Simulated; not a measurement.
## CrHgF$_{6}$ in the program, relaxation

The command:

```bash
dft run input.yaml --threads 2 --pin off --max-ram 4096MiB --backend cpu --events-out ev --progress --plain --runs-dir out
```

The input file (plane waves):

```yaml
crystal:
  lattice:
    - [5.071896, 0.097365, 0.055242]
    - [-2.451628, 4.477543, 0.015584]
    - [-0.00499, -2.97122, 4.826814]
  atoms:
    - { symbol: F, position: [0.254262, 0.912244, 0.787073] }
    - { symbol: F, position: [0.849335, 0.050954, 0.733451] }
    - { symbol: F, position: [0.622112, 0.546776, 0.795605] }
    - { symbol: F, position: [0.755395, 0.167629, 0.194777] }
    - { symbol: F, position: [0.105702, 0.814088, 0.192435] }
    - { symbol: F, position: [0.354593, 0.418432, 0.211883] }
    - { symbol: Cr, position: [0.980007, 0.976073, 0.980966] }
    - { symbol: Hg, position: [0.43777, 0.986634, 0.556919] }
kpoints:
  mp_grid: { grid: [4, 5, 4], shift: [0.5, 0.5, 0.5] }
magnetization:
  spin_polarized: true
scf:
  occupations: { method: fermi_dirac }
  lower_state_search: "off"
hamiltonian:
  pseudopotentials: { kind: paw }
  xc: pbe
  hubbard:
    projectors: all-electron-ortho-atomic
    sites: [{ species: Cr, l: d, u_eff: 2.65 }]
basis:
  ecutwfc: 420
  fft_grid_basis: typed
relax:
  max_steps: 60
  cell: { p_target: 5.0 }
  f_tol: 0.03
output:
  forces: true
  stress: true
  eigenvalues: true
  populations: true
  elf: true
  write_potential: true
  volumetric_format: npy
  dos:
    e_range: [-12, 8]
    de: 0.05
    projected: { site_lists: { Cr: [Cr], F: [F], Hg: [Hg] } }
  write_density: true
  bader: false
checkpoint:
  read: saved_state
```

Origin of the cell: a strained cell with displaced atoms, so it need not be a known compound.

The smearing width isn't typed, so it takes its default of 0.1 eV.

The saved state is a converged single point of the same cell, with its larger moments on Cr7 up.

Steps («new basis» is an SCF on plane waves selected anew at the same cell):

| step | ΔH (meV/atom) | max force component (eV/Å) | P (GPa) | volume (Å³) | SCF iterations | step was |
| --- | --- | --- | --- | --- | --- | --- |
| 1 | 0.0 | 11.974 | 16.64 | 111.41 | 11 | accepted |
| 2 | -377.1 | 3.057 | 5.77 | 111.41 | 17 | accepted |
| 3 | -467.6 | 1.364 | 4.70 | 108.55 | 108 | accepted |
| 4 | -493.5 | 0.519 | 4.91 | 104.93 | 18 | accepted |
| 5 | -502.2 | 0.113 | 4.04 | 104.69 | 17 | accepted |
| 6 | -504.3 | 0.131 | 5.70 | 102.81 | 15 | accepted |
| 7 | -504.7 | 0.009 | 4.94 | 103.69 | 10 | accepted |
| 8 | -504.8 | 0.006 | 5.00 | 103.57 | 11 | accepted |
| 9 | -504.8 | 0.004 | 5.01 | 103.58 | 12 | accepted |
| 10 | -502.3 | 0.004 | 4.56 | 103.58 | 12 | new basis |
| 11 | -502.9 | 0.003 | 4.98 | 102.82 | 10 | accepted |
| 12 | -502.9 | 0.003 | 5.00 | 102.78 | 9 | accepted |
| 13 | -502.5 | 0.003 | 4.95 | 102.78 | 11 | new basis |
| 14 | -502.6 | 0.001 | 5.00 | 102.72 | 9 | accepted |
| 15 | -502.5 | 0.001 | 4.99 | 102.72 | 9 | new basis |

Step 1, with forces in eV/Å:

```xyz
8
Lattice="5.072 0.097 0.055 -2.452 4.478 0.016 -0.005 -2.971 4.827" Properties=species:S:1:pos:R:3:forces:R:3 pbc="T T T" step=1
F    -0.951    1.771    3.827   -6.233  -10.116    9.377
F     4.179   -1.868    3.588    1.751    0.739    0.014
F     1.811    0.145    3.883    0.229    1.155    0.524
F     3.419    0.245    0.984    1.543   -0.678   -0.191
F    -1.461    3.084    0.947   -1.185    0.943   -1.156
F     0.772    1.279    1.049   -0.859   -0.725   -0.649
Cr    2.573    1.551    4.804   -1.395   -0.399    4.056
Hg   -0.201    2.806    2.728    6.149    9.082  -11.974
```

Step 2, with forces in eV/Å:

```xyz
8
Lattice="5.097 0.062 0.038 -2.495 4.503 0.009 0.000 -2.993 4.803" Properties=species:S:1:pos:R:3:forces:R:3 pbc="T T T" step=2
F    -1.024    1.666    3.796   -1.308   -2.884    2.168
F     4.321   -1.794    3.587    0.330    0.201    0.332
F     1.778    0.192    3.805   -0.002    0.281    0.150
F     3.507    0.126    1.119    0.682   -0.442   -0.295
F    -1.598    3.080    0.860   -0.985    0.596   -0.527
F     0.734    1.242    1.070   -0.413   -0.396   -0.326
Cr    2.512    1.528    4.826   -0.165    0.038    1.554
Hg   -0.170    2.848    2.536    1.860    2.605   -3.057
```

Step 3, with forces in eV/Å:

```xyz
8
Lattice="4.978 0.055 0.058 -2.444 4.516 -0.014 0.024 -3.012 4.790" Properties=species:S:1:pos:R:3:forces:R:3 pbc="T T T" step=3
F    -0.944    1.502    3.684   -0.568   -1.364    0.861
F     4.282   -1.700    3.704    0.251    0.010    0.192
F     1.706    0.249    3.739   -0.034    0.275    0.131
F     3.426    0.055    1.130    0.196   -0.233    0.039
F    -1.705    3.074    0.894   -0.511    0.266   -0.200
F     0.738    1.205    1.083   -0.156   -0.365   -0.326
Cr    2.494    1.513    4.813    0.050    0.224    0.481
Hg   -0.098    2.936    2.470    0.771    1.187   -1.178
```

Step 4, with forces in eV/Å:

```xyz
8
Lattice="4.993 0.099 0.128 -2.411 4.500 -0.038 0.066 -3.004 4.608" Properties=species:S:1:pos:R:3:forces:R:3 pbc="T T T" step=4
F    -0.886    1.333    3.440   -0.232   -0.468    0.367
F     4.420   -1.606    3.604    0.019    0.044    0.136
F     1.708    0.346    3.627    0.007   -0.060   -0.015
F     3.442    0.152    1.183    0.004   -0.112    0.026
F    -1.779    3.057    0.925   -0.206    0.103   -0.118
F     0.802    1.163    1.041   -0.017   -0.020   -0.139
Cr    2.596    1.551    4.674    0.068   -0.005    0.234
Hg    0.007    2.986    2.397    0.356    0.519   -0.491
```

Step 5, with forces in eV/Å:

```xyz
8
Lattice="5.006 -0.025 0.077 -2.525 4.412 -0.097 0.088 -2.998 4.794" Properties=species:S:1:pos:R:3:forces:R:3 pbc="T T T" step=5
F    -0.988    1.198    3.600   -0.014    0.035    0.007
F     4.448   -1.714    3.772   -0.062   -0.011   -0.021
F     1.628    0.141    3.675    0.003   -0.113   -0.065
F     3.471    0.082    1.135   -0.039   -0.030    0.019
F    -1.973    2.997    0.929    0.067    0.027    0.043
F     0.845    1.159    1.039   -0.016    0.060    0.017
Cr    2.516    1.343    4.747    0.055   -0.056    0.024
Hg   -0.038    2.835    2.317    0.006    0.086   -0.023
```

Step 6, with forces in eV/Å:

```xyz
8
Lattice="4.994 -0.010 0.016 -2.507 4.387 -0.003 0.021 -2.917 4.695" Properties=species:S:1:pos:R:3:forces:R:3 pbc="T T T" step=6
F    -1.041    1.248    3.601   -0.048   -0.045    0.044
F     4.358   -1.627    3.607    0.072    0.034    0.024
F     1.583    0.177    3.625    0.025    0.118    0.075
F     3.456    0.110    1.055    0.043    0.020   -0.040
F    -1.945    2.978    1.041   -0.073   -0.032   -0.018
F     0.827    1.180    1.026   -0.016   -0.131   -0.075
Cr    2.460    1.407    4.680   -0.012    0.026   -0.008
Hg   -0.050    2.871    2.325    0.010    0.010   -0.002
```

Step 10, with forces in eV/Å:

```xyz
8
Lattice="5.008 0.026 0.021 -2.481 4.352 -0.001 0.004 -2.901 4.733" Properties=species:S:1:pos:R:3:forces:R:3 pbc="T T T" step=10
F    -1.037    1.242    3.637   -0.002   -0.003    0.001
F     4.361   -1.559    3.656    0.000    0.002   -0.003
F     1.602    0.217    3.656   -0.002   -0.003   -0.001
F     3.470    0.131    1.059    0.003    0.001   -0.002
F    -1.927    2.930    1.040   -0.002   -0.002    0.002
F     0.832    1.154    1.041    0.000    0.004    0.001
Cr    2.482    1.425    4.725    0.001    0.002    0.000
Hg   -0.024    2.862    2.347    0.002    0.000    0.001
```

Step 15, with forces in eV/Å:

```xyz
8
Lattice="5.006 0.007 0.006 -2.497 4.338 -0.001 0.001 -2.893 4.724" Properties=species:S:1:pos:R:3:forces:R:3 pbc="T T T" step=15
F    -1.058    1.224    3.629    0.000    0.000    0.000
F     4.363   -1.567    3.635    0.000    0.000    0.000
F     1.573    0.197    3.635    0.000   -0.001   -0.001
F     3.472    0.124    1.045    0.000    0.000    0.000
F    -1.949    2.915    1.039    0.000    0.000    0.000
F     0.840    1.151    1.039    0.000    0.001    0.001
Cr    2.462    1.400    4.702    0.000    0.000    0.000
Hg   -0.041    2.843    2.336    0.000    0.000    0.000
```

```
Enthalpy lowered by                                     : 502.5 meV/atom
Volume change                                           : -7.80 %
Final pressure                                          : 4.99 GPa
Relaxation steps listed                                 : 15
Site moments at the end (small spheres, which read low) : Cr7 +1.6 μB
Total moment                                            : 2.00 μB
```

Caveats: no spin-orbit coupling, though heavy elements are present; the given cell is far from equilibrium, with atoms too close or a volume far off; the magnetic state was chosen at the start cell and may not be the lowest after relaxing; the program can leave such a cell on a higher state.

The run took 17 min on 2 threads of Arm Neoverse V1 (shared host), peak memory 1.3 GiB, from a saved density.
